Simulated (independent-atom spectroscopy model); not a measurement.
Model calculation of the refractive index n = 1 − δ + i β from Henke atomic scattering factors, independent atoms; the tables cover 30 eV to 30 keV.

The intended calculation: K₃HPdS₂Cl₂O₆, density 2.604 g/cm³, photon energy 17479.3 eV.

Problem. The run returned δ = 1.695e-03 and β = 1.870e-05. What was wrong with the input?

Solution. The density was typed in kg/m³, 1000 times too large, and δ and β scale with it. The sound input gives δ = 1.695e-06 and β = 1.870e-08. The typed input was:

```yaml
formula: K3HPdS2Cl2O6
density: 2604   # g/cm3
photon_energy: 17479.3   # eV
```
